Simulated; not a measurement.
Input:

MgO:
```
MgO
1.0
    5.52203     0.00000     0.00000
    0.00000     5.52203     0.00000
    0.00000     0.00000     5.52203
Mg O
6 6
Direct
  0.25000   0.00000   0.50000
  0.75000   0.00000   0.50000
  0.50000   0.75000   0.00000
  0.50000   0.25000   0.00000
  0.00000   0.50000   0.75000
  0.00000   0.50000   0.25000
  0.25000   0.50000   0.00000
  0.75000   0.50000   0.00000
  0.00000   0.75000   0.50000
  0.00000   0.25000   0.50000
  0.50000   0.00000   0.75000
  0.50000   0.00000   0.25000
```

This is the LDA-relaxed structure.

All from plane-wave PAW LDA, unless another level is named. Estimate the electronic dielectric constant ε∞ (DFPT).

2.64.

Predict the static dielectric constant ε0 (ions relaxed, cell fixed).

4.58.

What about the Born charges (a third of the trace)?

Mg +1.68, O -1.68 e.

Space group Pm-3n. The workflow started from a Materials Project entry (that database holds measured and hypothetical structures alike); the Crystallography Open Database copy checked does not list it. It is not the phase usual at ambient conditions (space group No. 225). The cell was relaxed with LDA under the symmetry of its start; phonons on a q-mesh show no instability.

Potentials: the later of the program's two PAW sets.
